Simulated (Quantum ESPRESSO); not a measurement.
# Electric field gradients in CaCl2

```xyz
12
Lattice="6.3045 0.0000 0.0000 0.0000 7.6589 0.0000 0.0000 0.0000 6.9365" Properties=species:S:1:pos:R:3 pbc="T T T"
Ca     0.0000     6.4852     1.7341
Ca     0.0000     1.1737     5.2024
Ca     3.1523     5.0032     5.2024
Ca     3.1523     2.6557     1.7341
Cl     1.4942     0.8321     2.9245
Cl     4.8104     6.8268     4.0120
Cl     1.6581     2.9973     6.3927
Cl     4.6464     4.6616     0.5437
Cl     4.6464     2.9973     4.0120
Cl     1.6581     4.6616     2.9245
Cl     4.8104     0.8321     0.5437
Cl     1.4942     6.8268     6.3927
```
Geometry: a computed entry of the Materials Project; it was not checked against measured cells. It is CaCl2 in Pbcn; whether this form has been observed was not checked. Stability against distortions was not tested.

Convention: |Vzz| is the largest principal value, η_Q = (Vxx − Vyy)/Vzz, |C_Q| = |eQVzz/h|. Cores are frozen. Against all-electron runs on small test molecules, this scheme's |Vzz| missed by −3 to −9 % on Cl. Ca had no test against all-electron runs. Static lattice: thermal averaging is not included.

Quadrupole moments taken as inputs (sizes, barn, from the tables of PySCF and pymatgen): ⁴³Ca 0.0408, ³⁵Cl 0.0817.

**Question.** What do the calculations give at each independent site (field gradients by a PBE PAW density (pw.x of a modified build of Quantum ESPRESSO, JTH datasets) with the all-electron reconstruction of Petrilli and co-workers, 25 Ha, k-mesh 4×3×4 through Γ)?

**Answer.** 
```
site                             site symmetry  Vzz (a.u.)   η_Q  ∣C_Q∣ (MHz)
-------------------------------  -------------  ----------  ----  -----------
Ca (atoms 1, 2, 3, 4)                        2      -0.040  0.36  0.39 (⁴³Ca)
Cl (atoms 5, 6, 7, 8, 9, 10, …)              1      -0.502  0.53  9.64 (³⁵Cl)
```
